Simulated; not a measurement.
Hf3N2:
```
Hf3N2
1.0
    1.60470     0.92647     7.77009
   -1.60470     0.92647     7.77009
    0.00000    -1.85295     7.77009
Hf N
3 2
Cartesian
  0.00000   0.00000  18.17298
  0.00000   0.00000   5.13729
  0.00000   0.00000   0.00000
  0.00000   0.00000  14.26756
  0.00000   0.00000   9.04271
```

Relaxed with r²SCAN. Special points in fractions of this cell's reciprocal vectors: Γ (0.000, 0.000, 0.000); T (0.500, 0.500, 0.500); H2 (0.824, 0.176, 0.500); H0 (0.500, -0.176, 0.176); L (0.500, 0.000, 0.000); S0 (0.338, -0.338, 0.000); S2 (0.662, 0.000, 0.338); F (0.500, 0.000, 0.500).

### Question
List the band energies nearest the Fermi level at these points for plane-wave PAW r²SCAN.

### Answer
In eV from the Fermi level; about four levels below and three above (degenerate sets whole), none deeper than 8.9 eV; points with the same levels are listed once.

| k | below | above |
|---|---|---|
| Γ | -5.38 -3.78 -3.78 -3.37 | 0.12 0.69 0.90 0.90 |
| T | -3.87 -3.87 -1.93 -1.07 | 0.58 0.58 1.58 |
| H2 | -5.24 -1.43 -0.89 -0.79 | 1.72 2.13 2.15 |
| L | -2.40 -1.20 -0.65 -0.49 | 2.85 3.36 4.28 |
| S0 | -5.23 -1.42 -0.89 -0.79 | 1.77 2.00 2.26 |
| F | -4.32 -2.99 -1.13 -0.45 | 0.64 1.85 3.28 |

Space group R-3m. The first step of the workflow began from a Materials Project structure, measured or hypothetical; the Crystallography Open Database copy checked does not list it. Whether it is the stable phase at ambient conditions was not checked. Symmetry was held in the r²SCAN relaxation; whether a distortion lowers the energy is not shown. No spin polarisation was allowed. Scalar-relativistic: spin–orbit coupling is off unless named, which matters more the heavier the elements.

Potentials: the later of the program's two PAW sets.
